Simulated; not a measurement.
One crystal and one scan (frozen-phonon scan) at two levels, PBEsol (plane waves to 420 eV, PAW, scalar-relativistic) and PBE (plane waves to 420 eV, PAW, scalar-relativistic), each from its own relaxed cell, both on a 12×12×12 k-mesh. The cell shown is that of PBEsol.

Starting cell, YN (rock salt):

```yaml
crystal:
  lattice:
    - [0.00000, 2.42808, 2.42808]
    - [2.42808, 0.00000, 2.42808]
    - [2.42808, 2.42808, 0.00000]
  atoms:
    - { symbol: Y, position: [0.00000, 0.00000, 0.00000] }
    - { symbol: N, position: [0.50000, 0.50000, 0.50000] }
```

The atoms are displaced by Q × the pattern below (from a DFPT mode at Γ, largest move 1; Q in Å), at fixed cell. It is one choice among 3 degenerate patterns.

| atom | x | y | z |
|---|---|---|---|
| Y1 | 0.000 | 0.000 | -0.158 |
| N2 | 0.000 | 0.000 | 1.000 |

The relaxation of YN began in P3_121 and ended in Fm-3m (rock salt). YN is run without spin polarisation. YN was relaxed with its symmetry unable to fall. Percentages come from the unrounded values. Both scans cover Q from -0.280 to 0.280 Å.

Results of PBEsol:

| Property | Result |
|---|---|
| Lattice constant a (Å) | 4.856 |
| Energy at Q = 0.280 Å (meV/cell) | 229.6 |
| Space group of the distorted cell | I4mm (No. 107), lowered from Fm-3m |
| Symmetry of the curve | even: the same for both signs |
| Shape of the curve | a single well with its minimum at or next to zero displacement |

What does PBE give for the same quantities?


```
quantity                            PBE     PBEsol − PBE
--------------------------------  -----  ---------------
Lattice constant a (Å)            4.906  -0.050 (-1.0 %)
Energy at Q = 0.280 Å (meV/cell)  200.1    +29.5 (+15 %)
```

PBEsol gives the higher value for: energy at Q = 0.280 Å. PBEsol gives the lower value for: lattice constant a. Both give the same space group of the distorted cell: I4mm (No. 107), lowered from Fm-3m. Neither level is exact: the differences show how much the result hangs on the functional.

(For displaced atoms, the force is minus the slope of the energy, and its curvature is a force constant, which sets phonon frequencies.)
